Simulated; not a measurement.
An input:

Input:
```yaml
crystal:
  lattice:
    - [3.3014539631, 0.0, 0.0]
    - [0.0, 3.3014539631, 0.0]
    - [0.0, 0.0, 3.3014539631]
  atoms:
    - { symbol: Mo, position: [0.0, 0.0, 0.0] }
    - { symbol: Zr, position: [0.5, 0.5, 0.5] }
kpoints:
  mp_grid: { grid: [12, 12, 12] }
basis: { xc_grid: 2 }
hamiltonian:
  xc: pbesol
  pseudopotentials: { paw: { folder: ./paw }, kind: paw }
scf:
  occupations: { method: gaussian, width: 0.1 }
relax:
  f_tol: 0.002
  max_steps: 60
  cell: { stress_tol: 0.015 }
output: { eigenvalues: true }
```

Q: How many symmetry operations and irreducible k-points will the run report?

A: 48 operations, 84 of 1728 k-points.

Q: With a cutoff of 420 eV, how many plane waves at Γ?

A: 739.

It took very roughly 21 core-seconds on shared server cores.

Space group Pm-3m (CsCl type). The start of the workflow was typed in or built on a structure type; neither database checked (COD, Materials Project) lists it. Its standing as an ambient phase is unchecked. Symmetry was held in the PBEsol relaxation; its stability against distortions is not shown here. No spin polarisation was allowed.

Potentials: the earlier of the program's two PAW sets. The files were generated under PBE; for other functionals the program regenerates the frozen cores, and for LDA and PBEsol the local potential too.

The program is a plane-wave DFT code.
